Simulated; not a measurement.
With PBEsol (plane waves, PAW), CuI in the wurtzite structure (P6_3mc) relaxes to a = 4.187 Å, c = 6.898 Å. Cu has 4 nearest neighbours from 2.57 Å (tetrahedral); I has 4 nearest neighbours from 2.57 Å (tetrahedral). Against the elements it lies at -112 meV/atom, with no fitted shifts.

It is gapped at this level: 1.22 eV (direct). The valence maximum lies at Γ and the conduction minimum at Γ. HSE06 on the same cell gives 2.81 eV. Gap from PBEsol with spin–orbit coupling: 1.05 eV. Electrons at the band edge weigh 0.13, 0.15, 0.15 mₑ (principal values).

An equation-of-state fit gives a bulk modulus of 49.0 GPa. The relaxed-ion elastic constants in GPa are C11 = 71.9, C12 = 40.0, C13 = 32.5, C33 = 88.1, C44 = 13.8. The elastic constants imply a Debye temperature near 188 K. Perturbation theory gives ε∞ = 6.50 (xx = yy), 6.66 (zz). Born charges are Cu +0.95, I -0.95 e.

The first step of the workflow began from a Materials Project structure, measured or hypothetical; the Crystallography Open Database files this formula in space group No. 186, but the cells were not matched. It is not the phase usual at ambient conditions (space group No. 216). Symmetry was held in the PBEsol relaxation; its stability against distortions is not shown here. The run is not spin-polarised. The references are the lowest solids computed at this level, not always the standard phases. Spin–orbit coupling is left out wherever it is not named.

Potentials: the later of the program's two PAW sets.
